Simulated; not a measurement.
## Field gradients of Li5SbS4 from run to run

Cell of run 1: a computed structure from the Materials Project (it need not be an observed phase).

Space group Pmmn:1 (No. 59); a = 7.7328, b = 9.2906, c = 5.6357 Å.

```csv
site,Wyckoff,site symmetry,x,y,z
Li1,8g,1,0.7684,0.7980,0.2421
Li3,2b,mm2,0.5000,0.0000,0.7796
Sb,2a,mm2,0.0000,0.0000,0.8228
S13,4e,m..,0.0000,0.7164,0.9755
S14,4f,.m.,0.7599,0.0000,0.5304
```

One atom of each set is listed.

All runs are DFT with the program (plane waves and PAW, scalar-relativistic unless spin–orbit coupling is named, Γ-centred meshes, Fermi–Dirac smearing where given) in this cell.

Run 1: PBE, atoms as given; 420 eV, 4×3×5 k-points, smearing 0.02 eV.
Run 2: r2SCAN, atoms as given; 500 eV, 4×3×5 k-points, smearing 0.02 eV.
Run 3: PBE, gradients read without the response of the cores, atoms as given; 420 eV, 4×3×5 k-points, smearing 0.02 eV.

| run | Li1 V_zz (η) | Sb V_zz (η) | S13 V_zz (η) | S14 V_zz (η) |
| --- | --- | --- | --- | --- |
| 1 | 0.21 (0.26) | -17.14 (0.68) | 4.99 (0.42) | 11.98 (0.38) |
| 2 | ? | ? | ? | ? |
| 3 | 0.21 (0.26) | -16.14 (0.66) | 4.87 (0.42) | 11.72 (0.38) |

V_zz in 10²¹ V/m²; 4 of the 5 sets of like atoms are followed.

Question: Estimate the row of run 2.

Answer: Li1: 0.20 (0.27); Sb: -18.73 (0.67); S13: 5.07 (0.34); S14: 12.40 (0.37). It lies nearest to run 1, from whose tensors on these sites it differs by 1.59 at most (largest principal value of the difference, on Sb). Taken one at a time, the functional (r2SCAN with its higher cutoff) moves the tensors on these sites by up to 1.59 (largest principal value of the change, on Sb), the response of the cores by 0.99 (Sb).

Without spin–orbit coupling (the program notes it for Sb) the gradients can shift by some per cent, and by up to a factor of two, as the program warns. With these PAW files V_zz is typically within 2 to 3 % of all-electron values, but misses above 10 % occur on Li, Sb.

Cost: 3 timed runs behind this (inputs of 20 atoms) took 24 to 46 s of wall time each, on one thread of AMD EPYC 9R45 (Zen 5). Launch command: `dft run input.yaml --threads 1 --pin off --max-ram 2560MiB --backend cpu --events-out ev --progress --plain --runs-dir out`. The hosts were shared, so the times are rough. The program was a development build.
